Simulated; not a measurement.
LiSn:
```
CELL_PARAMETERS angstrom
      5.19993     0.00000     0.00000
      0.00000     3.16344     0.00000
     -2.03280     0.00000     7.51955
ATOMIC_POSITIONS crystal
  Li 0.72376 0.50000 0.67312
  Li 0.27624 0.50000 0.32688
  Li 0.50000 0.50000 0.00000
  Sn 0.76789 0.00000 0.33985
  Sn 0.23211 0.00000 0.66015
  Sn 0.00000 0.00000 0.00000
```

Relaxed with r²SCAN. Special points in fractions of this cell's reciprocal vectors: Γ (0.000, 0.000, 0.000); Z (0.000, 0.500, 0.000); D (0.000, 0.500, 0.500); B (0.000, 0.000, 0.500); A (-0.500, 0.000, 0.500); E (-0.500, 0.500, 0.500); C2 (-0.500, 0.500, 0.000); Y2 (-0.500, 0.000, 0.000).

### Question
List the band energies nearest the Fermi level at these points for the unnamed program at the r²SCAN level (PAW).

### Answer
In eV from the Fermi level; about four levels below and three above (degenerate sets whole), none deeper than 8.9 eV; points with the same levels are listed once.

```csv
k,below,above
Γ,-3.19 -3.12 -2.35 -1.50,1.02 2.15 3.51
Z,-2.77 -2.64 -0.40 -0.40,0.39 1.05 3.06
D,-3.10 -1.53 -0.98 -0.35,1.04 1.28 2.52
B,-3.71 -3.21 -1.96 -1.53,0.37 1.05 2.42
A,-4.70 -3.06 -2.95 -0.25,0.55 4.24 4.74
E,-2.71 -2.57 -0.67 -0.34,2.15 2.38 3.00
C2,-2.98 -2.70 -1.01 -0.67,2.29 2.82 3.23
Y2,-8.40 -4.70 -3.41 -3.13,0.72 1.04 3.39
```

Space group P2/m. The first step of the workflow began from a Materials Project structure, measured or hypothetical; the Crystallography Open Database files this formula in space group No. 10, but the cells were not matched. Whether it is the stable phase at ambient conditions was not checked. Symmetry was held in the r²SCAN relaxation; its stability against distortions is not shown here. Spin–orbit coupling is left out wherever it is not named.

Potentials: the later of the program's two PAW sets.
